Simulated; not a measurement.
Rb2S:
```cif
data_Rb8S4
_chemical_formula_sum 'Rb8 S4'
_space_group_name_H-M_alt 'Fm-3m'
_space_group_IT_number 225
_space_group_name_Hall '-F 4 2 3'
_cell_length_a 7.77023
_cell_length_b 7.77023
_cell_length_c 7.77023
_cell_angle_alpha 90.000
_cell_angle_beta 90.000
_cell_angle_gamma 90.000
loop_
_atom_site_label
_atom_site_type_symbol
_atom_site_symmetry_multiplicity
_atom_site_Wyckoff_symbol
_atom_site_fract_x
_atom_site_fract_y
_atom_site_fract_z
_atom_site_occupancy
Rb1 Rb 8 c 0.25000 0.25000 0.25000 1
S1 S 4 a 0.00000 0.00000 0.00000 1
```
(The calculation used a cell of 3 atoms; values per cell refer to that cell.)

Relaxed with r²SCAN. DFT-r²SCAN with PAW potentials gives a gap of 2.36 eV.

Question: What gap does HSE06 give on the same cell (PAW)?

Answer: 2.92 eV, 0.56 eV more. The hybrid was solved on a coarser mesh and at special points; its gap is the smallest among all of these.

```json
[
 {"k": "Γ", "v1 r²SCAN": "-0.37", "c1 r²SCAN": "2.36", "v1 HSE06": "-0.38", "c1 HSE06": "2.92"},
 {"k": "X", "v1 r²SCAN": "0.00", "c1 r²SCAN": "3.39", "v1 HSE06": "?", "c1 HSE06": "?"},
 {"k": "L", "v1 r²SCAN": "-0.16", "c1 r²SCAN": "4.28", "v1 HSE06": "?", "c1 HSE06": "?"},
 {"k": "W", "v1 r²SCAN": "-0.01", "c1 r²SCAN": "3.53", "v1 HSE06": "?", "c1 HSE06": "?"},
 {"k": "K", "v1 r²SCAN": "-0.05", "c1 r²SCAN": "3.53", "v1 HSE06": "?", "c1 HSE06": "?"}
]
```

Question: Top valence (v1) and lowest conduction level (c1) in eV from each method's valence maximum (which need not be a listed point): supply the withheld HSE06 values.

Answer: 
- X, v1 HSE06: 0.00
- X, c1 HSE06: 4.13
- L, v1 HSE06: -0.17
- L, c1 HSE06: 5.06
- W, v1 HSE06: -0.01
- W, c1 HSE06: 4.28
- K, v1 HSE06: -0.05
- K, c1 HSE06: 4.28

Cost on shared cores: the r²SCAN run (SCF on a 6×6×6 mesh, then bands and DOS) very roughly 40 core-seconds, the HSE06 run (SCF on 5×5×5, then a few points) very roughly 3 core-minutes; the tasks are unlike.

The workflow started from a Materials Project entry (that database holds measured and hypothetical structures alike); the Crystallography Open Database files this formula in space group No. 225, but the cells were not matched. Whether it is the stable phase at ambient conditions was not checked. The r²SCAN relaxation kept the symmetry of its start; its stability against distortions is not shown here. Scalar-relativistic: spin–orbit coupling is off unless named, which matters more the heavier the elements.

Potentials: the later of the program's two PAW sets.
